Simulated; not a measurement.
Input and command of a plane-wave DFT calculation:

```yaml
crystal:
  lattice:
    - [4.7888983834, 0.0, 0.0]
    - [0.0, 4.7888983834, 0.0]
    - [0.0, 0.0, 3.1858189644]
  atoms:
    - { symbol: Hf, position: [0.0, 0.0, 0.0] }
    - { symbol: Hf, position: [0.5, 0.5, 0.5] }
    - { symbol: O, position: [0.1951075733, 0.8675373141, 0.4529163453] }
    - { symbol: O, position: [0.3048924267, 0.3048924267, 0.0] }
    - { symbol: O, position: [0.6951075733, 0.6951075733, 0.0] }
    - { symbol: O, position: [0.8048924267, 0.1951075733, 0.5] }
basis:
  ecutwfc: 420
kpoints:
  mp_grid: { grid: [6, 6, 8] }
hamiltonian:
  xc: lda
scf:
  occupations: { method: gaussian, width: 0.05 }
output:
  forces: true
  stress: true
  eigenvalues: true
```

```bash
dft run input.yaml --threads 2 --pin off --max-ram 5120MiB --backend cpu --events-out ev --progress --plain --runs-dir out
```

Processor: Intel(R) Xeon(R) Platinum 8259CL CPU @ 2.50GHz (Skylake/Cascade Lake), 2 threads, on a host shared with other jobs.

**Question.** Estimate time, memory and problem size.

**Answer.** About 23 s on 2 threads of Intel(R) Xeon(R) Platinum 8259CL CPU @ 2.50GHz (Skylake/Cascade Lake) (shared host), peak memory 0.64 GiB. It solves 46 bands at 148 k points (the mesh reduced by symmetry) with about 1431 plane waves, in 8 SCF iterations.
